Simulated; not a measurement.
Input:

AlN:
Space group Fm-3m (No. 225); a = b = c = 4.037 Å, α = β = γ = 90.00°

```csv
atom,site,symmetry,x,y,z
Al,4a,m-3m,0.0000,0.0000,0.0000
N,4b,m-3m,0.5000,0.5000,0.5000
```
(The calculation used a cell of 2 atoms; values per cell refer to that cell.)

This is the r²SCAN-relaxed structure.

Task: All from DFT-r²SCAN with PAW potentials, unless another level is named. Give the Bader charges.

Result: Al +2.54, N -2.54 e.

This is a known high-pressure phase of the composition, computed here at zero pressure and temperature. Symmetry was held in the r²SCAN relaxation; its stability against distortions is not shown here. The volume moved by -17 % from the start of the relaxation, a lower-symmetry orthorhombic cell that relaxed to rock salt.

Potentials: the earlier of the program's two PAW sets. The files were generated under PBE; for other functionals the program regenerates the frozen cores, and for LDA and PBEsol the local potential too.
